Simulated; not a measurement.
The cell below belongs to a search over invented structures; it isn't taken from experiment.

Input and command of a plane-wave DFT calculation:

```yaml
crystal:
  lattice:
    - [3.5115036679, -1.351e-07, 0.0]
    - [-1.755751717, 3.0410514494, 0.0]
    - [0.0, 0.0, 35.3931696]
  atoms:
    - { symbol: As, position: [0.3333333333, 0.6666666667, 0.2384329976] }
    - { symbol: As, position: [0.3333333333, 0.6666666667, 0.3293422438] }
    - { symbol: As, position: [0.0, 0.0, 0.3693750514] }
    - { symbol: Se, position: [0.0, 0.0, 0.1933022678] }
  periodic: [true, true, false]
basis:
  ecutwfc: 420
kpoints:
  mp_grid: { grid: [18, 18, 1] }
hamiltonian:
  xc: pbe
  dispersion: d3bj
scf:
  occupations: { method: gaussian, width: 0.1 }
output:
  forces: true
  stress: true
  eigenvalues: true
  write_density: true
  write_potential: true
  elf: true
  volumetric_format: npy
relax:
  adjacent_minimum: "off"
  f_tol: 0.01
  max_steps: 80
  cell: { stress_2d_tol: 0.02 }
```

```bash
dft run input.yaml --threads 1 --pin off --max-ram 2560MiB --backend cpu --events-out ev --progress --plain --runs-dir out
```

Processor: Intel(R) Xeon(R) Processor @ 2.50GHz (Skylake/Cascade Lake), 1 thread, on a host shared with other jobs.

Task: How long does it run, and how much memory does it take?

Result: About 11 min, peak memory 0.78 GiB. It solves 37 bands at 37 k points (after reduction by symmetry) with about 7337 plane waves (on the last cell), in 50 SCF iterations over 6 ionic steps.
